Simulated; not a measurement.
V3Si:
```xyz
8
Lattice="4.6775 0.0000 0.0000 0.0000 4.6775 0.0000 0.0000 0.0000 4.6775" Properties=species:S:1:pos:R:3 pbc="T T T"
Si     0.0000     0.0000     0.0000
Si     2.3388     2.3388     2.3388
V      1.1694     0.0000     2.3388
V      2.3388     3.5081     0.0000
V      3.5081     0.0000     2.3388
V      2.3388     1.1694     0.0000
V      0.0000     2.3388     3.5081
V      0.0000     2.3388     1.1694
```
Starting moments (μB, in the order of the atoms Si Si V V V V V V): 0.0 0.0 0.3 0.3 0.3 0.3 0.3 0.3.

Relaxed with r²SCAN. Special points in fractions of this cell's reciprocal vectors: Γ (0.000, 0.000, 0.000); X (0.000, 0.500, 0.000); M (0.500, 0.500, 0.000); R (0.500, 0.500, 0.500).

Problem. List the band energies nearest the Fermi level at these points for DFT-r²SCAN with PAW potentials.

Solution. In eV from the Fermi level; about four levels below and three above (degenerate sets whole), none deeper than 8.9 eV; points with the same levels are listed once.

```csv
k,below,above
Γ ↑,-0.79 -0.79 -0.79 -0.21 -0.21,2.08 2.08 2.08
X ↑,-0.87 -0.87 -0.67 -0.67,1.19 1.19 1.91 1.91
M ↑,-0.96 -0.19 -0.19 -0.15,0.25 0.25 0.38 0.38
R ↑,-0.07 -0.07 -0.07 -0.07,2.09 2.09 2.09 2.09 2.09 2.09
Γ ↓,-0.90 -0.60 -0.60 -0.60,0.17 0.17 2.40 2.40 2.40
X ↓,-0.68 -0.68 -0.34 -0.34,1.52 1.52 2.22 2.22
M ↓,-2.17 -1.59 -1.39 -0.64,0.03 0.04 0.04
R ↓,-1.08 -1.08 -1.08 -1.08 -1.08 -1.08,0.09 0.09 0.09 0.09
```

Space group Pm-3n (A15 (Cr3Si type)). The r²SCAN relaxation kept the symmetry of its start. Magnetic state: ferromagnetic, the only order run, not a proven ground state. Other orbital occupations within this spin state were not tried.

Potentials: the later of the program's two PAW sets.
